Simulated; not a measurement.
The relaxed structure here is a generated cell of GeW3: the first start was made by placing the elements on the sites of a structure type, and the end was not matched to a known phase here, so it may be hypothetical.

The end point of a relaxation of GeW₃. Space group P6₃/mmc (No. 194), AFLOW prototype AB3_hP8_194_c_bf (D0_18, as in Na3As). The numbers are results of r2SCAN (plane waves to 500 eV, PAW, scalar-relativistic), not measurements.

```cif
data_Ge2W6
_chemical_formula_sum 'W6 Ge2'
_space_group_name_H-M_alt 'P63/mmc'
_space_group_IT_number 194
_space_group_name_Hall '-P 6c 2c'
_cell_length_a 4.43122
_cell_length_b 4.43122
_cell_length_c 7.58351
_cell_angle_alpha 90.000
_cell_angle_beta 90.000
_cell_angle_gamma 120.000
loop_
_atom_site_label
_atom_site_type_symbol
_atom_site_symmetry_multiplicity
_atom_site_Wyckoff_symbol
_atom_site_fract_x
_atom_site_fract_y
_atom_site_fract_z
_atom_site_occupancy
W1 W 2 b 0.00000 0.00000 0.25000 1
W2 W 4 f 0.66667 0.33333 0.07500 1
Ge1 Ge 2 c 0.33333 0.66667 0.25000 1
```

```json
{
 "volume_per_atom": "16.12 Å³",
 "band_gap": "zero (metallic)",
 "Density of states at the Fermi level": "about 0.84 states/eV/atom (0.05 eV Fermi–Dirac broadening, 12×12×6 k-mesh)",
 "shortest_distances": "Ge–W 2.46 Å; W–W 2.65 Å",
 "k-mesh": "12×12×6"
}
```

Band energies at high-symmetry points (eV from the Fermi level; labels of this space group; no spin-orbit coupling), from −5 eV up to 1.6 eV:

```
point                                                                                                                                 energies
-----  ---------------------------------------------------------------------------------------------------------------------------------------
Γ                                  -4.73 -4.72 -4.28 -4.14 -4.14 -3.82 -3.82 -3.47 -3.47 -2.30 -2.30 -0.20 -0.12 0.27 0.27 0.88 0.88 1.18 1.35
M                 -4.89 -4.25 -3.57 -3.43 -3.40 -3.15 -2.96 -2.64 -2.56 -2.49 -2.14 -2.02 -1.94 -1.90 -1.13 0.21 0.22 0.27 0.51 1.04 1.24 1.49
K                -4.13 -3.96 -3.96 -3.30 -3.25 -3.25 -2.88 -2.24 -2.24 -1.75 -1.49 -1.49 -1.22 -1.22 -0.15 -0.03 0.78 0.88 0.88 1.08 1.43 1.43
A                                          -4.07 -4.07 -3.83 -3.83 -3.83 -3.83 -3.03 -3.03 -3.03 -3.03 0.20 0.20 0.84 0.84 0.84 0.84 1.14 1.14
L      -4.62 -4.62 -4.41 -4.41 -3.59 -3.59 -3.55 -3.55 -2.62 -2.62 -2.48 -2.48 -1.12 -1.12 -0.68 -0.68 0.38 0.38 0.53 0.53 1.09 1.09 1.43 1.43
H      -4.73 -4.73 -4.59 -4.59 -4.03 -4.03 -2.44 -2.44 -2.43 -2.43 -2.38 -2.38 -1.50 -1.50 -1.15 -1.15 0.53 0.53 0.55 0.55 1.30 1.30 1.42 1.42
```

The run was made without spin polarisation, so magnetic states were not tried.

The run could not lose the symmetry of its start: the end is stationary, and may be a saddle point rather than a minimum.
